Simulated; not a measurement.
Formation energies in the As–B system, lowest calculated structure of each composition. Method: PBEsol (plane waves to 420 eV, PAW, scalar-relativistic). Element references, the lowest calculated here: As (R-3m), B (R-3m).

| phase | x(B) | space group | E_f (eV/atom) |
|---|---|---|---|
| As | 0.000 | R-3m | 0.00 |
| BAs | 0.500 | F-43m | -0.04 |
| B6As | 0.857 | R-3m | -0.17 |
| B | 1.000 | R-3m | 0.00 |

Question: Construct the convex hull: which compounds lie on it, and which lie above it?

Answer: On the hull: B6As. Above it: BAs.

Question: Work out the energy of BAs against the hull of the other phases.

Answer: At x(B) = 0.500 the tie line joins As and B6As; the lever rule gives atom fractions 0.42 and 0.58. The mixture has E_f = 0.42 × (0.00) + 0.58 × (-0.17) = -0.10 eV/atom, and BAs has -0.04. So BAs → 0.83 As + 0.17 B6As releases 0.06 eV/atom: BAs is unstable against it.

This is the hull of the energies calculated here, no anion corrections; phases that were not calculated are missing from it. Values are rounded to 0.01 eV/atom. The compounds carry no spin polarisation.
